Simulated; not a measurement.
## GaAs structure problem

This cell was written in a non-standard basis with a shifted origin.

```
CELL_PARAMETERS angstrom
     -7.02321     7.02321     0.00000
      0.00000     7.02321     4.06158
      7.02321    -7.02321    -4.06158
ATOMIC_POSITIONS crystal
  As 0.94105 0.28415 0.82498
  As 0.94105 0.64774 0.68857
  As 0.30464 0.64774 0.68857
  As 0.30464 0.01133 0.55216
  Ga 0.94679 0.64774 0.18857
  Ga 0.29890 0.99985 0.04068
  Ga 0.29890 0.64774 0.18857
  Ga 0.94679 0.29564 0.33647
```

Task: Determine the space group and list the independent atoms.

Result: Tetragonal, point group 4/mmm, Pearson symbol tP8; the primitive cell holds 8 atoms. Sites, in one of the equivalent choices of origin:

Space group P4₂/mnm (No. 136); a = b = 7.023 Å, c = 4.062 Å, α = β = γ = 90.00°

```tsv
atom	site	symmetry	x	y	z
Ga	4g	m.2m	0.1761	0.1761	0.5000
As	4f	m.2m	0.3182	0.3182	0.0000
```

Cell and atoms are relaxed ones (PBE, not spin-polarised, no dispersion term). The cell is a decorated prototype, which may or may not be a known phase. Analysis: spglib and pymatgen, 0.01 Å.
